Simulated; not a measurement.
Input file of a DFT run on CmPt3 with the program:

```yaml
crystal:
  lattice:
    - [-2.0598434409, 2.0598434409, 4.2130637867]
    - [2.0598434409, -2.0598434409, 4.2130637867]
    - [2.0598434409, 2.0598434409, -4.2130637867]
  atoms:
    - { symbol: Cm, position: [0.0, 0.0, 0.0], spin: 7.23 }
    - { symbol: Pt, position: [0.5, 0.5, 0.0] }
    - { symbol: Pt, position: [0.75, 0.25, 0.5] }
    - { symbol: Pt, position: [0.25, 0.75, 0.5] }
basis:
  ecutwfc: 420
  ecutrho_ratio: 4
kpoints:
  mp_grid: { grid: [6, 6, 6] }
hamiltonian:
  xc: lda
scf:
  occupations: { method: gaussian, width: 0.05 }
output:
  forces: true
  stress: true
  eigenvalues: true
  populations: true
magnetization:
  spin_polarized: true
relax:
  f_tol: 0.04
  max_steps: 40
  cell: { stress_tol: 0.4, fix: [volume] }
```

The cell came from substitution into a structure type; no database entry of this phase was matched, which doesn't show that none exists.

Q: Predict the main results.

A: Energy lowered by 0.4 meV/atom, pressure -8.7 GPa, gap on the mesh zero (metallic), site spin moments Cm 6.52 μB (LDA, scalar-relativistic).

What the program printed, in part:

```
Pseudopotentials: kind: paw
Pseudopotential: Cm, paw, valence charge 18, recommended cutoff 420 eV (normal), Cm.paw
Pseudopotential: Pt, paw, valence charge 18, recommended cutoff 420 eV (normal), Pt.paw
Crystal: 4 atoms, lattice volume = 71.503 Å³
Basis set: ecut = 420 eV, 1403 PW (Γ)
Bands: 48, of which v1, the nominal top of the filled ones, is band 36 counted from 1 (35 counted from 0)
Symmetry: 16 space group operations
Space group: I4/mmm (ITA 139), of the structure as read, at distance tolerance 4.2e-5 Å
Magnetic group: BNS 139.531 (UNI 1191), of the structure as read, at distance tolerance 4.2e-5 Å
k-points: 30 of 216
Initial density: superposition of atomic densities (chi_scale 0.1, normalization cell, long waves kept (reshape's long-wave potential 0.00 eV rms))
Starting moments: Σ|m| = 7.23 μB on 1 of 4 sites
Initial wavefunctions: pseudopotential atomic-orbital guess
Functional: x = slater, c = lda
```

SCF trace (energy estimate counted from the last row; the run made several SCF loops, for ionic steps, more bands or searches for a lower state, numbered loop.iteration):
| iteration | ΔE (eV) | density residual (eV) | M (μB) |
| --- | --- | --- | --- |
| 1.1 | -8.173 | 5.10e1 | 6.563 |
| 1.2 | -1.811 | 1.12e1 | 6.543 |
| 1.3 | 0.029 | 3.46e-1 | 6.730 |
| 1.4 | 0.053 | 3.62e-2 | 6.771 |
| 1.5 | 0.024 | 1.08e-2 | 6.754 |
| 1.6 | 3.5e-03 | 1.15e-2 | 6.734 |
| 1.7 | 1.3e-03 | 2.25e-3 | 6.708 |
| 1.8 | 1.4e-03 | 1.36e-4 | 6.703 |
| 1.9 | 1.5e-03 | 9.18e-6 | 6.702 |
| 1.10 | 1.4e-03 | 1.87e-7 | 6.700 |
| 1.11 | 1.4e-03 | 9.36e-9 | 6.700 |
| 1.12 | 1.4e-03 | 5.48e-8 | 6.700 |
| 2.1 | -8.3e-05 | 1.15e-3 | 6.703 |
| … | … | … | … |
| 3.2 | 0.000 | 1.29e-8 | 6.706 |
| 3.3 | 0.000 | 3.59e-9 | 6.706 |
| 3.4 | 0.000 | 1.04e-9 | 6.706 |
| 3.5 | 0.000 | 9.45e-10 | 6.706 |

```
SCF converged after 5 iterations
Magnetization: 6.7059 μB (39.3529 up, 32.6471 down)
Absolute magnetization: 6.8480 μB (∫|ρ↑−ρ↓|, with the PAW one-centre terms)
Per-site moments (μB) at R_I (Å): [(6.51775, 1.20631), (-0.02001, 1.20631), (-0.01467, 1.20631), (-0.01467, 1.20631)]
Free energy (F): -52519.358957 eV
E sigma→0 (E₀):  -52519.356259 eV
Entropy (-TS):   -0.005396 eV (-1.349 meV/atom)
Fermi energy:    20.362588 eV
--- Forces (eV/Å), atoms counted from 1 ---
  atom   1  Cm     0.00000000     0.00000000     0.00000000
  atom   2  Pt     0.00000000     0.00000000     0.00000000
  atom   3  Pt     0.00000000     0.00000000     0.00000000
  atom   4  Pt     0.00000000     0.00000000     0.00000000
--- Stress (GPa, compression-positive) ---
       -8.667563       0.000000       0.000000
        0.000000      -8.667563       0.000000
        0.000000       0.000000      -8.694787
  P = ⅓ Tr σ = -8.6766 GPa (-86.766 kbar)
--- Band table (eV; the first three rows and the last of 60) ---
  k-point 0 ↑: bands = ["-77.5511", "-77.5378", "-77.5353", "-31.7574", "-31.7179", "-31.7179", "-31.6965", "-31.6965", "-31.6732", "-31.5822", "-31.5822", "-31.5773", "-30.0855", "-0.1675", "-0.1578", "-0.1578", "12.0663", "14.8828", "15.3651", "16.1230", "16.2117", "17.0496", "17.0496", "17.0527", "17.0527", "17.6092", "17.7868", "18.5661", "18.5661", "18.7181", "18.7181", "18.8052", "18.8990", "18.9617", "19.1673", "19.1673", "19.6214", "19.7473", "20.7606", "22.9237", "23.8723", "23.8723", "23.9314", "23.9818", "26.2773", "28.0139", "29.2874", "29.2874"]
  k-point 1 ↑: bands = ["-77.5494", "-77.5391", "-77.5358", "-31.7567", "-31.7214", "-31.7153", "-31.6991", "-31.6840", "-31.6504", "-31.6196", "-31.5809", "-31.5807", "-30.0785", "-0.2485", "-0.1878", "-0.1685", "12.8467", "15.2724", "15.8711", "16.3098", "16.3889", "16.4267", "16.6401", "16.9786", "17.6136", "17.8366", "17.9969", "18.2853", "18.5020", "18.5591", "18.6603", "18.9371", "19.0114", "19.0165", "19.0857", "19.3525", "19.3876", "19.5940", "20.3986", "21.4206", "23.0675", "23.1966", "23.3972", "24.5844", "26.5967", "28.0363", "29.0355", "29.6384"]
  k-point 2 ↑: bands = ["-77.5456", "-77.5415", "-77.5372", "-31.7633", "-31.7482", "-31.7100", "-31.6982", "-31.6824", "-31.6257", "-31.6157", "-31.5914", "-31.5802", "-30.0722", "-0.3355", "-0.2448", "-0.1686", "14.6129", "15.0896", "15.5036", "15.8953", "16.7304", "16.9782", "17.0204", "17.1796", "17.5152", "18.0009", "18.1016", "18.1868", "18.2745", "18.4068", "18.6350", "19.0014", "19.0482", "19.0908", "19.0941", "19.2263", "19.4000", "19.5998", "20.3144", "20.8560", "22.1999", "22.4772", "22.6931", "24.4794", "25.7064", "27.5426", "28.0182", "29.9210"]
  k-point 29 ↓: bands = ["-77.5568", "-77.5506", "-77.5469", "-31.7658", "-31.7658", "-31.7130", "-31.6818", "-31.6615", "-31.6615", "-31.6566", "-31.6037", "-31.6037", "-26.7329", "2.0530", "2.2515", "2.2515", "14.6855", "14.8877", "15.0107", "15.4470", "15.4470", "15.4969", "16.0187", "17.0165", "17.9453", "18.5472", "18.5472", "19.0171", "19.6092", "19.7321", "19.7321", "20.0787", "20.7526", "21.9241", "21.9241", "22.1442", "22.4232", "22.4232", "22.5031", "22.6409", "24.5575", "24.6505", "24.6505", "26.6493", "27.4488", "27.4488", "28.5088", "31.0972"]
--- Relaxed structure (2 steps of the walk, 2 accepted, 1 SCFs on fresh bases) ---
  F+E_penalty+E_count = -52519.35895732 eV   max|allowed force component| = 2.082e-17 eV/Å   (the final SCF, on the basis selected at the relaxed cell)
  cell:  # Å, volume = 71.5034 Å³
    - [-2.06786, 2.06786, 4.18047]
    - [2.06786, -2.06786, 4.18047]
    - [2.06786, 2.06786, -4.18047]
  atoms:
    - { symbol: Cm, position: [0.00000, 0.00000, 0.00000] }
    - { symbol: Pt, position: [0.50000, 0.50000, 0.00000] }
    - { symbol: Pt, position: [0.75000, 0.25000, 0.50000] }
    - { symbol: Pt, position: [0.25000, 0.75000, 0.50000] }
--- Löwdin populations: 4 sites ---
  site symbol       q [e]    m [muB]
     0     Cm     18.5595     6.7984
     1     Pt     17.7455    -0.0430
     2     Pt     17.7057    -0.0254
     3     Pt     17.7057    -0.0254
```

Without a U the 5f levels of Cm lie too near the Fermi level, so their share of the states there, and what hangs on it, is overstated. For elements this heavy, spin–orbit coupling would shift levels and gaps; it isn't included here. Site moments are of spin, integrated over atomic spheres. No antiparallel order was tried. The k-mesh is coarse, so small energy differences aren't converged.

Cost: the LDA fixed-volume relaxation behind this (4 atoms in its input) needed 52 s on 4 threads (processor not recorded). The program was a development build.
